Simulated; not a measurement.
# PaAs3 in the AuCu3-type structure

Method: PBE+U (U_eff = 3 eV on Pa 5f), scalar-relativistic; collinear spin; PAW, 420 eV, 6×6×6 k-mesh, Gaussian smearing of 0.05 eV; PAW files: the program's generated set soft_2.

```
Pa As
1.0
     4.39034    0.00000    0.00000
     0.00000    4.39034    0.00000
     0.00000    0.00000    4.39034
Pa As
1 3
Direct
  0.00000 0.00000 0.00000
  0.00000 0.50000 0.50000
  0.50000 0.50000 0.00000
  0.50000 0.00000 0.50000
```

The cell came from substitution into a structure type; whether the compound takes it is for experiment to say.

Magnetic state: ferromagnetic, site spin moments Pa 0.88 μB.

The geometry was relaxed with PBE+U and stays fixed; the gap of the first row includes a band path, the others are on their meshes. A negative pressure means that the level wants a smaller cell.

```tsv
level	k-mesh	gap (eV)	P (GPa)	largest spin moment (μB)	f electrons (Löwdin)
PBE+U (U_eff = 3 eV on Pa 5f)	6×6×6	metal	-0.1	0.88	1.78
PBE+U (U_eff = 6 eV on Pa 5f)	6×6×6	metal	3.1	0.95	1.51
```

(1) And under PBE+U (U_eff = 3 eV on Pa 5f) with spin–orbit coupling, moments started along [001] (6×6×6): gap, the largest spin moment, pressure?

(2) Give the gap, the largest spin moment and the pressure for PBE+U (U_eff = 2 eV on Pa 5f) (6×6×6).

Answers:

(1) Gap zero (metallic), pressure 0.4 GPa, largest spin moment 0.20 μB. On the Pa 5f shell the spin moment is 0.26 μB and the orbital moment 0.14 μB, opposed to it, 0.12 μB net (projected on atomic orbitals, along the moments' axis).

(2) Gap zero (metallic), pressure -1.4 GPa, largest spin moment 0.82 μB.

**Reading the ladder.**

To first order a pressure P at this geometry moves the equilibrium volume by ΔV/V ≈ P/B0, with B0 = 89 GPa from PBE+U's equation of state: PBE+U (U_eff = 2 eV on Pa 5f) −1.41/88.7 = −1.6 %, about 20.8 Å³/atom; PBE+U (U_eff = 6 eV on Pa 5f) 3.12/88.7 = +3.5 %, about 21.9 Å³/atom; PBE+U (U_eff = 3 eV on Pa 5f) with spin–orbit coupling 0.36/88.7 = +0.4 %, about 21.2 Å³/atom (from 21.16). These are estimates, not relaxations.

From U = 2 to 6 eV on Pa the pressure goes from -1.4 to 3.1 GPa, the crystal stays metallic, and the largest spin moment goes from 0.82 to 0.95 μB. A larger U localises the open shell and takes it out of the bonding, so the cell wants to grow.

Site moments are integrated over atomic spheres, and over Gaussian weights of 0.5 Å with spin–orbit coupling, which catches less, so rows with and without it don't compare exactly; the coupling itself also lowers spin moments.

A U this large suits insulating oxides and halides; in metallic or weakly ionic compounds it tends to overlocalise the f shell and to swell the cell, often by several per cent. Moments, order and f weight that it makes in a metal aren't predictions.

Open d and f shells can converge to several self-consistent states; this is the one that the run reached.

Pressures are a third of the stress tensor's trace.

Timing: 11 of the runs behind this (inputs of 4 atoms) took 8.9 s to 1.9 min of wall time each (median 10 s), on 2 threads of Arm Neoverse V1. For example: PBE+U single point (9 runs), 8.9 to 12 s each; PBE+U single point with spin-orbit coupling, 1.9 min. Launch command: `dft run input.yaml --threads 2 --pin off --max-ram 3072MiB --backend cpu --events-out ev --progress --plain --runs-dir out`. This isn't a like-for-like benchmark. The hosts were shared with other jobs. The program was a development build.
